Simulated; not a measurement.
## A decomposition energy, worked out: Ti4Be

All numbers below come from DFT PBE, scalar-relativistic, plane waves, PAW. All cells share a 420 eV cutoff and Γ-centred k meshes spaced at most about 0.3 Å⁻¹ (about 0.25 or finer for metals, 2π included). Spin is collinear.

The zero of energy is the elements' standard structures at the same level; no fitted shifts are applied.

Temperature and zero-point effects are left out. The magnetic state reached may not be the lowest.

A trial structure of Ti4Be (reached from: Fe4N type (Pm-3m) distorted into a subgroup, changed on relaxing; relaxed: space group Pm-3m (No. 221), a = 4.428 Å) has a formation energy of 0.468 eV/atom. At its composition the lowest mixture among the elements and 7 reference phases computed alike (others may be missing) consists of these:

| phase | source | ΔE_f (eV/atom) |
| --- | --- | --- |
| Ti (solid) | element | -0.005 |
| TiBe2 (Fd-3m) | Materials Project | -0.192 |

The lowest database cell of Ti (-0.005) lies slightly below the reference, hence the non-zero entry.

Problem. Write the balanced decomposition and find its energy per atom, per formula unit and per mole of formula units.

Solution. Balancing Ti and Be gives 2 Ti4Be → 7 Ti + TiBe2. The left side holds 10 atoms, and the products take 7/10 (Ti) and 3/10 (TiBe2) of them. The mixture therefore lies at 7/10 × (-0.005) + 3/10 × (-0.192) = -0.061 eV/atom. The reaction energy is -0.061 − (0.468) = -0.529 eV/atom. Times 5 atoms that is -2.645 eV per Ti4Be, and times 96.485 it is -255 kJ per mole of Ti4Be. Decomposition is downhill, so the trial structure is unstable against this mixture.
